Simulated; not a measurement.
LiTaO$_{3}$:
Space group R3c, hexagonal axes (No. 161); a = 5.1388 Å, b = 5.1388 Å, c = 13.7660 Å, α = 90.00°, β = 90.00°, γ = 120.00°

```csv
atom,site,symmetry,x,y,z
Li,6a,3.,0.0000,0.0000,0.2821
Ta,6a,3.,0.0000,0.0000,0.4990
O,18b,1,0.0483,0.3438,0.0690
```
(The calculation used a cell of 10 atoms; values per cell refer to that cell.)

Relaxed with PBEsol.

### Question
Decompose the optical modes at the zone centre into irreducible representations, and say which are infrared and Raman allowed.

### Answer
Point group 3m: Γ_opt = 4A1 + 5A2 + 9E. Infrared: A1, E. Raman: A1, E.

### Question
Assign frequencies (DFPT, DFT-PBEsol with PAW potentials; without the LO–TO term).

### Answer
E 139, A2 175, E 192, A1 203, E 246, A1 255, A2 279, E 311, E 358, A1 360, E 371, A2 381, A2 441, E 449, E 577, A1 582, E 661, A2 905 cm⁻¹.

The PBEsol relaxation kept the symmetry of its start. No spin polarisation was allowed. Scalar-relativistic: spin–orbit coupling is off unless named, which matters more the heavier the elements.

Potentials: the earlier of the program's two PAW sets. The files were generated under PBE; for other functionals the program regenerates the frozen cores, and for LDA and PBEsol the local potential too.
